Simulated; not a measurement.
**LuZr3: stable or not**

The cell was found from a structure generator's guess, not taken from experiment.

These are results of DFT PBE, scalar-relativistic, plane waves, PAW, not measurements. Cutoff 420 eV, Γ-centred 10×10×10 mesh (4-atom cell), Gaussian smearing of 0.10 eV, no spin polarisation.

```xyz
4
Lattice="4.5953 0.0000 0.0000 0.0000 4.5953 0.0000 0.0000 0.0000 4.5953" Properties=species:S:1:pos:R:3 pbc="T T T"
Lu    0.0000    0.0000    0.0000
Zr    0.0000    2.2977    2.2977
Zr    2.2977    2.2977    0.0000
Zr    2.2977    0.0000    2.2977
```

Energies over the elements count from the elements' standard structures at the same level, with no fitted energy shifts.

Task: These tests were run: energy against the elements; random kick, then relaxation without symmetry; phonons on a 2×2×2 q mesh; elastic tensor. What do they show?

Result:

| test | result |
| --- | --- |
| energy against the elements | +0.08 eV/atom |
| random kick, then relaxation without symmetry | returns |
| phonons on a 2×2×2 q mesh | no imaginary mode on the mesh |
| elastic tensor | least eigenvalue 35 GPa |

It fails one test: energy against the elements. It may still be a metastable minimum.

The kick test ran on a coarse mesh. The run for the phonons used a 10×10×10 k mesh and Fermi–Dirac smearing of 0.15 eV. The run for the elastic tensor used a 10×10×10 k mesh and Fermi–Dirac smearing of 0.15 eV.

Wall-clock times, where recorded: PBE single point (2 runs, 4 atoms), 1.6 to 4.8 s each; PBE cell relaxation (4 atoms), 13 s; PBE elastic-constant run (4 atoms), 89 s; PBE phonon run, 15 min. They ran on one thread of Intel Xeon 6975P-C (Granite Rapids). This isn't a like-for-like benchmark. The hosts were shared, and the program was a development build.
